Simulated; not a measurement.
The relaxed structure here is a generated cell of NiGe: the first start was made by placing the elements on the sites of a structure type, and the end was not matched to a known phase here, so it may be hypothetical.

The end point of a relaxation of NiGe. These are r2SCAN (plane waves to 500 eV, PAW, scalar-relativistic) values and carry that method's errors.

```
CELL_PARAMETERS angstrom
      2.71981     0.00000     0.00000
      0.00000     2.71981     0.00000
      0.00000     0.00000     7.74088
ATOMIC_POSITIONS crystal
  Ni 0.00000 0.50000 0.00000
  Ni 0.50000 0.00000 0.50000
  Ge 0.00000 0.00000 0.25000
  Ge 0.00000 0.00000 0.75000
```

Task: Find the space group and the Wyckoff positions (tolerance 0.01 Å).

Result: Space group P4₂/mmc (No. 131); a = b = 2.7198 Å, c = 7.7409 Å, α = β = γ = 90.00°

```json
[
 {"atom": "Ni", "site": "2c", "symmetry": "mmm.", "x": "0.0000", "y": "0.5000", "z": "0.0000"},
 {"atom": "Ge", "site": "2e", "symmetry": "-4m2", "x": "0.0000", "y": "0.0000", "z": "0.2500"}
]
```

Task: Give the shortest distances between elements (the closest pairs, up to four, under 3.6 Å).

Result: Ge–Ni 2.37 Å; Ni–Ni 2.72 Å; Ge–Ge 2.72 Å.

```yaml
volume_per_atom: 14.32 Å³
density: 7.62 g/cm³
band_gap: no gap (metallic)
Density of states at the Fermi level: about 0.41 states/eV/atom (0.05 eV Fermi–Dirac broadening, 17×17×6 k-mesh)
magnetic_moment: net 0.20 μB/atom, ferromagnetic
```

Spin state reached: ferromagnetic (net 0.20 μB/atom), from parallel starting moments; other spin orders were not run from this start. r2SCAN tends to overstate moments in metals.

The run could not lose the symmetry of its start; a randomly shaken copy of 8 atoms returns to this structure.

All atoms sit on sites fixed by symmetry, so only the cell could relax.
